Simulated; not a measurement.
## How far is this Ba2TeS from the hull?

These are results of DFT PBE, scalar-relativistic, plane waves, PAW, not measurements. Settings: cutoff 420 eV, Γ-centred meshes spaced at most about 0.3 Å⁻¹ (2π included), Gaussian smearing. No spin polarisation.

Energies over the elements count from the elements' standard structures at the same level, with no fitted energy shifts.

These are static total energies at zero pressure. These runs have no spin–orbit coupling, which can matter for Te. The reference forms of S and Te are held partly by dispersion forces, which this level lacks.

The competitors are the elements and 8 reference phases of this chemical system (from databases or known types: Ba2S3, BaS, BaS2, BaS3, BaTe, BaTe2, BaTe3, BaTeS3), relaxed at the same level; other known phases may be missing.

The candidate was reached from: MnGaNi2 type (P4/mmm).

Space group P4/mmm (No. 123). a = 4.796 Å, b = 4.796 Å, c = 6.789 Å, α = 90.00°, β = 90.00°, γ = 90.00°
```csv
atom,site,symmetry,x,y,z
Ba,1c,4/mmm,0.5000,0.5000,0.0000
Ba,1b,4/mmm,0.0000,0.0000,0.5000
Te,1a,4/mmm,0.0000,0.0000,0.0000
S,1d,4/mmm,0.5000,0.5000,0.5000
```

Problem. Into what would it decompose?

Solution. Its formation energy is -1.890 eV/atom. The lowest competing mixture at this composition is this:

| phase | space group | source | share of atoms | ΔE_f (eV/atom) |
| --- | --- | --- | --- | --- |
| BaS | Fm-3m (No. 225) | textbook type | 0.5000 | -2.133 |
| BaTe | Fm-3m (No. 225) | COD | 0.5000 | -1.820 |

The mixture lies at -1.977 eV/atom, and the candidate lies 87 meV/atom above it. The candidate matches no cell in the subsets of the Crystallography Open Database and the Materials Project at hand. It is metastable at best. Checks: no imaginary mode on a 2×2×1 q mesh.
